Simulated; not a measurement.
A relaxation computed with an electronic-structure code, from input to last step.

```yaml
crystal:
  lattice:
    - [3.1402095784, 0.0, 0.0]
    - [-1.5701047892, 2.7195012681, 0.0]
    - [0.0, 0.0, 12.214127556]
  atoms:
    - { symbol: Mg, position: [0.3333333333, 0.6666666667, 0.6275] }
    - { symbol: Mg, position: [0.6666666667, 0.3333333333, 0.1275] }
    - { symbol: Mg, position: [0.3333333333, 0.6666666667, 0.8725] }
    - { symbol: Mg, position: [0.6666666667, 0.3333333333, 0.3725] }
    - { symbol: Fe, position: [0.3333333333, 0.6666666667, 0.25], spin: 1.95 }
    - { symbol: Fe, position: [0.6666666667, 0.3333333333, 0.75], spin: 1.95 }
basis:
  ecutwfc: 420
kpoints:
  mp_grid: { grid: [6, 6, 2] }
hamiltonian:
  xc: pbe
scf:
  occupations: { method: gaussian, width: 0.1 }
  lower_state_search: "off"
output:
  forces: true
  stress: true
  eigenvalues: true
  populations: true
magnetization:
  spin_polarized: true
relax:
  adjacent_minimum: "off"
  f_tol: 0.04
  max_steps: 70
  cell: { stress_tol: 0.4 }
```

```bash
dft run input.yaml --threads 1 --pin off --max-ram 2560MiB --backend cpu --events-out ev --progress --plain --runs-dir out
```

Level of theory: DFT PBE, scalar-relativistic, plane waves, PAW.

Of 9 frames 8 are shown, positions in Å and forces in eV/Å; the SCF threshold varies from step to step. Steps run on the plane waves of an earlier cell, with a Pulay correction in the pressure. The basis is chosen afresh for the last frame, the zero of the energies, and at times for earlier ones too; energy and pressure step there, also at an unchanged geometry. Here that happened at step 7 (-5 meV/atom, 0.5 GPa); the frames before carry an error of that size.

```xyz
6
Lattice="3.1402 0.0000 0.0000 -1.5701 2.7195 0.0000 0.0000 0.0000 12.2141" Properties=species:S:1:pos:R:3:forces:R:3 pbc="T T T" step=1 free_energy_over_end_meV_per_atom=569.90 pressure_GPa=14.41
Mg    0.0000    1.8130    7.6644    0.0000    0.0000   -3.0934
Mg    1.5701    0.9065    1.5573    0.0000    0.0000   -3.0934
Mg    0.0000    1.8130   10.6568    0.0000    0.0000    3.0934
Mg    1.5701    0.9065    4.5498    0.0000    0.0000    3.0934
Fe    0.0000    1.8130    3.0535    0.0000    0.0000    0.0000
Fe    1.5701    0.9065    9.1606    0.0000    0.0000    0.0000
6
Lattice="3.0809 0.0000 0.0000 -1.5405 2.6681 0.0000 0.0000 0.0000 12.1975" Properties=species:S:1:pos:R:3:forces:R:3 pbc="T T T" step=2 free_energy_over_end_meV_per_atom=278.41 pressure_GPa=9.51
Mg    0.0000    1.7788    7.4569    0.0000    0.0000   -1.7252
Mg    1.5405    0.8894    1.3581    0.0000    0.0000   -1.7252
Mg    0.0000    1.7788   10.8394    0.0000    0.0000    1.7252
Mg    1.5405    0.8894    4.7406    0.0000    0.0000    1.7252
Fe    0.0000    1.7788    3.0494    0.0000    0.0000    0.0000
Fe    1.5405    0.8894    9.1481    0.0000    0.0000    0.0000
6
Lattice="3.0277 0.0000 0.0000 -1.5139 2.6221 0.0000 0.0000 0.0000 12.7918" Properties=species:S:1:pos:R:3:forces:R:3 pbc="T T T" step=3 free_energy_over_end_meV_per_atom=95.09 pressure_GPa=4.66
Mg    0.0000    1.7481    7.6907    0.0000    0.0000   -0.5792
Mg    1.5139    0.8740    1.2948    0.0000    0.0000   -0.5792
Mg    0.0000    1.7481   11.4970    0.0000    0.0000    0.5792
Mg    1.5139    0.8740    5.1011    0.0000    0.0000    0.5792
Fe    0.0000    1.7481    3.1980    0.0000    0.0000    0.0000
Fe    1.5139    0.8740    9.5939    0.0000    0.0000    0.0000
6
Lattice="2.9902 0.0000 0.0000 -1.4951 2.5896 0.0000 0.0000 0.0000 13.3871" Properties=species:S:1:pos:R:3:forces:R:3 pbc="T T T" step=4 free_energy_over_end_meV_per_atom=30.15 pressure_GPa=1.81
Mg    0.0000    1.7264    8.0049    0.0000    0.0000   -0.1561
Mg    1.4951    0.8632    1.3114    0.0000    0.0000   -0.1561
Mg    0.0000    1.7264   12.0757    0.0000    0.0000    0.1561
Mg    1.4951    0.8632    5.3822    0.0000    0.0000    0.1561
Fe    0.0000    1.7264    3.3468    0.0000    0.0000    0.0000
Fe    1.4951    0.8632   10.0403    0.0000    0.0000    0.0000
6
Lattice="2.9458 0.0000 0.0000 -1.4729 2.5511 0.0000 0.0000 0.0000 13.9894" Properties=species:S:1:pos:R:3:forces:R:3 pbc="T T T" step=5 free_energy_over_end_meV_per_atom=6.59 pressure_GPa=0.44
Mg    0.0000    1.7008    8.3492    0.0000    0.0000   -0.0268
Mg    1.4729    0.8504    1.3545    0.0000    0.0000   -0.0268
Mg    0.0000    1.7008   12.6348    0.0000    0.0000    0.0268
Mg    1.4729    0.8504    5.6402    0.0000    0.0000    0.0268
Fe    0.0000    1.7008    3.4973    0.0000    0.0000    0.0000
Fe    1.4729    0.8504   10.4920    0.0000    0.0000    0.0000
6
Lattice="2.9341 0.0000 0.0000 -1.4670 2.5410 0.0000 0.0000 0.0000 14.1692" Properties=species:S:1:pos:R:3:forces:R:3 pbc="T T T" step=6 free_energy_over_end_meV_per_atom=5.63 pressure_GPa=-0.03
Mg    0.0000    1.6940    8.4541    0.0000    0.0000    0.0016
Mg    1.4670    0.8470    1.3695    0.0000    0.0000    0.0016
Mg    0.0000    1.6940   12.7997    0.0000    0.0000   -0.0016
Mg    1.4670    0.8470    5.7151    0.0000    0.0000   -0.0016
Fe    0.0000    1.6940    3.5423    0.0000    0.0000    0.0000
Fe    1.4670    0.8470   10.6269    0.0000    0.0000    0.0000
6
Lattice="2.9341 0.0000 0.0000 -1.4670 2.5410 0.0000 0.0000 0.0000 14.1692" Properties=species:S:1:pos:R:3:forces:R:3 pbc="T T T" step=7 free_energy_over_end_meV_per_atom=0.40 pressure_GPa=0.50
Mg    0.0000    1.6940    8.4541    0.0000    0.0000    0.0042
Mg    1.4670    0.8470    1.3695    0.0000    0.0000    0.0042
Mg    0.0000    1.6940   12.7997    0.0000    0.0000   -0.0042
Mg    1.4670    0.8470    5.7151    0.0000    0.0000   -0.0042
Fe    0.0000    1.6940    3.5423    0.0000    0.0000    0.0000
Fe    1.4670    0.8470   10.6269    0.0000    0.0000    0.0000
6
Lattice="2.9376 0.0000 0.0000 -1.4688 2.5440 0.0000 0.0000 0.0000 14.2624" Properties=species:S:1:pos:R:3:forces:R:3 pbc="T T T" step=9 free_energy_over_end_meV_per_atom=0.00 pressure_GPa=0.03
Mg    0.0000    1.6960    8.5173    0.0000    0.0000   -0.0219
Mg    1.4688    0.8480    1.3861    0.0000    0.0000   -0.0219
Mg    0.0000    1.6960   12.8763    0.0000    0.0000    0.0219
Mg    1.4688    0.8480    5.7451    0.0000    0.0000    0.0219
Fe    0.0000    1.6960    3.5656    0.0000    0.0000    0.0000
Fe    1.4688    0.8480   10.6968    0.0000    0.0000    0.0000
```

The start puts this composition into another compound's structure type, which needn't suit it. At the end the space group is P6_3/mmc (tolerance 0.05 Å).

Time: 91 s on 1 thread of Arm Neoverse V2, with other jobs on the host, peak memory 0.44 GiB.

The k mesh is coarse. Only parallel moments were tried here.